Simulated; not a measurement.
ZnInGaO4:
```xyz
7
Lattice="1.6780 0.9688 8.7047 -1.6780 0.9688 8.7047 0.0000 -1.9376 8.7047" Properties=species:S:1:pos:R:3 pbc="T T T"
Zn     0.0000     0.0000     5.7141
In     0.0000     0.0000     0.0804
Ga     0.0000     0.0000    20.5530
O      0.0000     0.0000     7.7112
O      0.0000     0.0000    18.5731
O      0.0000     0.0000     3.1605
O      0.0000     0.0000    22.5501
```

Relaxed with PBE. Special points in fractions of this cell's reciprocal vectors: Γ (0.000, 0.000, 0.000); T (0.500, 0.500, 0.500); H2 (0.825, 0.175, 0.500); H0 (0.500, -0.175, 0.175); L (0.500, 0.000, 0.000); S0 (0.337, -0.337, 0.000); S2 (0.663, 0.000, 0.337); F (0.500, 0.000, 0.500).

Q: List the band energies nearest the valence-band maximum at these points for plane-wave PAW PBE with spin–orbit coupling.

A: In eV from the valence-band maximum; about four levels below and three above (degenerate sets whole), none deeper than 8.9 eV; points with the same levels are listed once.

```json
[
 {"k": "Γ", "below": "-0.04 -0.04 0.00 0.00", "above": "1.09 1.09 4.23 4.23"},
 {"k": "T", "below": "-0.04 -0.04 0.00 0.00", "above": "2.49 2.49 2.83 2.83"},
 {"k": "H2", "below": "-0.68 -0.67 -0.37 -0.36", "above": "6.22 6.22 7.29"},
 {"k": "L", "below": "-0.50 -0.50 -0.28 -0.28", "above": "5.15 5.15 5.80 5.80"},
 {"k": "S0", "below": "-0.68 -0.67 -0.37 -0.36", "above": "6.23 6.23 7.30"},
 {"k": "F", "below": "-0.81 -0.81 -0.43 -0.43", "above": "5.25 5.25 5.65 5.65"}
]
```

Space group R3m: an ordered model cell, with Zn and Ga in separate layers. In real InGaZnO4 they share one site in disorder. The PBE relaxation kept the symmetry of its start.

Potentials: the earlier of the program's two PAW sets.
